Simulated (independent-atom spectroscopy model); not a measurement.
# X-ray fluorescence of La₃VH₃O₈

Material: La₃VH₃O₈, density 5.164 g/cm³ (from a DFT-relaxed cell). Calculated with the Sherman equation for a thick sample under monochromatic light: primary fluorescence only, ideal detector. Only a fixed set of main lines is modelled (Kα, Kβ; from Sc Lℓ, Lη, Lα, Lβ1-4,6,15, Lγ1-3; from Gd Mα and Mβ, which are rough), and Siegbahn partners within 80 eV are merged at their weighted mean. Lines under 1 keV or 0.3 % are left out.

Conditions: 40 keV photons, incidence 45°, take-off 45° from the surface.

| energy (keV) | assignment | relative intensity | depth (μm) |
| --- | --- | --- | --- |
| 4.649 | La Lα1,2 | 1.2 | 5.3 |
| 5.042 | La Lβ1 | 0.73 | 6.5 |
| 33.034 | La Kα2 | 54.0 | 56 |
| 33.442 | La Kα1 | 100.0 | 57 |
| 37.720 | La Kβ3 | 10.8 | 61 |
| 37.801 | La Kβ1 | 21.0 | 61 |
| 38.728 | La Kβ2 | 7.0 | 62 |

The depth is the 1/e sampling depth of each line in this geometry.

No peak is listed for V, H, O: its lines are not excited, lie outside the range or fall under the cut.
